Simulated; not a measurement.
# EuAlSi: computed property card

EuAlSi:
```yaml
crystal:
  lattice:
    - [-2.11227, 4.42897, 3.65346]
    - [2.11227, -4.42897, 3.65346]
    - [2.11227, 4.42897, -3.65346]
  atoms:
    - { symbol: Eu, position: [0.00046, 0.00046, 0.00000] }
    - { symbol: Al, position: [0.41644, 0.66644, 0.75000] }
    - { symbol: Si, position: [0.08309, 0.33309, 0.75000] }
    - { symbol: Eu, position: [0.50046, 0.00046, 0.50000] }
    - { symbol: Al, position: [0.91644, 0.66644, 0.25000] }
    - { symbol: Si, position: [0.58309, 0.33309, 0.25000] }
```
The run is spin-polarised; directions of the spins, atom by atom: ↑ 0 0 ↓ 0 0.

Space group P-6m2 (No. 187); conventional cell a = b = 4.220 Å, c = 4.429 Å, α = β = 90.00°, γ = 120.00°.

Method: DFT-r²SCAN with PAW potentials. The cell and atoms are relaxed at this level. Other levels are named where they apply.

Cell and energy:

```
Quantity                                                      Result
-----------------------------------------------------  -------------
Volume per atom                                             22.79 Å³
Density                                                   5.03 g/cm³
Formation energy from the elements (no fitted shifts)  -0.57 eV/atom
```

Electronic structure:

```
Item                                                                        Result
------------------------------------  --------------------------------------------
Electronic character                                             metallic (no gap)
Density of states at the Fermi level  0.51 states/eV per atom (mean over ±0.08 eV)
```

Magnetism:

```
Quantity                    Value
--------------  -----------------
Magnetic order  antiferromagnetic
Net moment       0.00 μB per atom
```

The workflow started from a Materials Project entry (that database holds measured and hypothetical structures alike); the Crystallography Open Database copy checked does not list it. With Al and Si taken as one species the cell has the higher symmetry P6/mmm, so it may be an ordered model of a mixed-site phase. Its standing as an ambient phase is unchecked. Symmetry was held in the r²SCAN relaxation, as lowered by the spin order; whether a distortion lowers the energy is not shown. Spin order of the final state: antiferromagnetic, chosen from 4 collinear starts compared on coarse meshes (ties went to the first, and starts can fall back to one state), not a proven ground state. The 4f shell is in the valence, and the state reached may lie above the lowest one. Other orbital occupations within this spin state were not tried. No Hubbard U is applied. Point labels and valley counts follow the cell and symmetry of the run, lower than the named group. The references are the lowest solids computed at this level, not always the standard phases. Spin–orbit coupling is left out wherever it is not named.

Potentials: the later of the program's two PAW sets.
